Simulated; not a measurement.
AlRu:
```cif
data_Al4Ru4
_chemical_formula_sum 'Ru4 Al4'
_space_group_name_H-M_alt 'Fm-3m'
_space_group_IT_number 225
_space_group_name_Hall '-F 4 2 3'
_cell_length_a 4.93731
_cell_length_b 4.93731
_cell_length_c 4.93731
_cell_angle_alpha 90.000
_cell_angle_beta 90.000
_cell_angle_gamma 90.000
loop_
_atom_site_label
_atom_site_type_symbol
_atom_site_symmetry_multiplicity
_atom_site_Wyckoff_symbol
_atom_site_fract_x
_atom_site_fract_y
_atom_site_fract_z
_atom_site_occupancy
Ru1 Ru 4 a 0.00000 0.00000 0.00000 1
Al1 Al 4 b 0.50000 0.50000 0.50000 1
```
(The calculation used a cell of 2 atoms; values per cell refer to that cell.)

This is the r²SCAN-relaxed structure.

Q: All from r²SCAN in a plane-wave PAW code, unless another level is named. Give the bulk modulus (Birch–Murnaghan fit).

A: 155 GPa.

Q: Predict the elastic constants (relaxed ions, GPa).

A: C11 = 337, C12 = 64.1, C44 = -80.5.

The start of the workflow was typed in or built on a structure type; neither database checked (COD, Materials Project) lists it. COD files the formula under space group No. 221, so this cell is another polymorph or a model. Symmetry was held in the r²SCAN relaxation. At this level the phase is mechanically unstable. The run is not spin-polarised. Its formation energy is also positive at this level, so this rocksalt-type cell is a hypothetical structure, neither stable nor metastable. As this level gives no gap, shear constants depend on the k-mesh and smearing (Fermi–Dirac, 0.1 eV here).

Potentials: the earlier of the program's two PAW sets. The files were generated under PBE; for other functionals the program regenerates the frozen cores, and for LDA and PBEsol the local potential too.
